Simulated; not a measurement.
A: ZrO$_{2}$ (fluorite), a = b = c = 5.0893 Å, α = β = γ = 90.00°
B: AlP (zinc blende), a = 5.4785 Å, b = 5.4785 Å, c = 5.4785 Å, α = 90.00°, β = 90.00°, γ = 90.00°
C: W (bcc, W type), a = b = c = 3.1693 Å, α = β = γ = 90.00°

Scan: energy over volume and axial ratio (atoms clamped). All come from one method, each on a k mesh of its own. All were relaxed with their symmetry unable to fall. Spin-orbit coupling is left out. This is a high-temperature form of ZrO2. W is run without spin polarisation. ZrO2 is run without spin polarisation.

**Question.** Rank these by shear modulus C′ = (C11 − C12)/2 (fitted) (highest first), as r2SCAN (plane waves to 500 eV, PAW, scalar-relativistic) gives it.

**Answer.** A (230 GPa), C (170 GPa), B (35 GPa)

(Under strain, the slope of the energy per volume gives the stress and its curvature an elastic modulus.)
